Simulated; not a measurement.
Data:

Ga$_{2}$Ni$_{21}$B$_{6}$:
```cif
data_B6Ga2Ni21
_chemical_formula_sum 'Ga2 Ni21 B6'
_space_group_name_H-M_alt 'P 1'
_space_group_IT_number 1
_cell_length_a 7.33386
_cell_length_b 7.33386
_cell_length_c 7.33386
_cell_angle_alpha 60.000
_cell_angle_beta 60.000
_cell_angle_gamma 60.000
loop_
_space_group_symop_operation_xyz
  'x, y, z'
loop_
_atom_site_label
_atom_site_type_symbol
_atom_site_fract_x
_atom_site_fract_y
_atom_site_fract_z
_atom_site_occupancy
Ga1 Ga 0.75000 0.75000 0.75000 1
Ga2 Ga 0.25000 0.25000 0.25000 1
Ni1 Ni 0.00000 0.00000 0.00000 1
Ni2 Ni 0.61772 0.61772 0.14683 1
Ni3 Ni 0.38228 0.38228 0.85317 1
Ni4 Ni 0.38228 0.85317 0.38228 1
Ni5 Ni 0.61772 0.14683 0.61772 1
Ni6 Ni 0.61772 0.61772 0.61772 1
Ni7 Ni 0.38228 0.38228 0.38228 1
Ni8 Ni 0.85317 0.38228 0.38228 1
Ni9 Ni 0.14683 0.61772 0.61772 1
Ni10 Ni 0.00000 0.00000 0.33715 1
Ni11 Ni 0.00000 0.00000 0.66285 1
Ni12 Ni 0.33715 0.66285 0.00000 1
Ni13 Ni 0.66285 0.33715 0.00000 1
Ni14 Ni 0.33715 0.00000 0.00000 1
Ni15 Ni 0.66285 0.00000 0.00000 1
Ni16 Ni 0.00000 0.33715 0.66285 1
Ni17 Ni 0.00000 0.66285 0.33715 1
Ni18 Ni 0.00000 0.33715 0.00000 1
Ni19 Ni 0.00000 0.66285 0.00000 1
Ni20 Ni 0.66285 0.00000 0.33715 1
Ni21 Ni 0.33715 0.00000 0.66285 1
B1 B 0.72611 0.72611 0.27389 1
B2 B 0.27389 0.27389 0.72611 1
B3 B 0.27389 0.72611 0.72611 1
B4 B 0.72611 0.27389 0.27389 1
B5 B 0.72611 0.27389 0.72611 1
B6 B 0.27389 0.72611 0.27389 1
```
The run is spin-polarised; directions of the spins, atom by atom: 0 0 ↓ 0 0 0 0 0 0 0 0 0 0 0 0 0 0 0 0 0 0 0 0 0 0 0 0 0 0.

This is the r²SCAN-relaxed structure.

Task: All from r²SCAN (plane waves, PAW), unless another level is named. Give the electronic character.

Result: metallic (no gap).

Task: Give the formation energy from the elements (no fitted shifts).

Result: -0.29 eV/atom.

Task: Next, the density of states at the Fermi level?

Result: 0.51 states/eV per atom (mean over ±0.08 eV).

Space group Fm-3m. The workflow started from a Materials Project entry (that database holds measured and hypothetical structures alike); the Crystallography Open Database copy checked does not list it. Its standing as an ambient phase is unchecked. Symmetry was held in the r²SCAN relaxation; its stability against distortions is not shown here. Magnetic state: ferromagnetic, with most of the nickel atoms only weakly polarised (shown as 0 above). Two collinear starts ended in this same state, one with all spins reversed, so no other magnetic order was compared and it is not a proven ground state. Other orbital occupations within this spin state were not tried. The references are the lowest solids computed at this level, not always the standard phases. Spin–orbit coupling is left out wherever it is not named.

Potentials: the later of the program's two PAW sets.
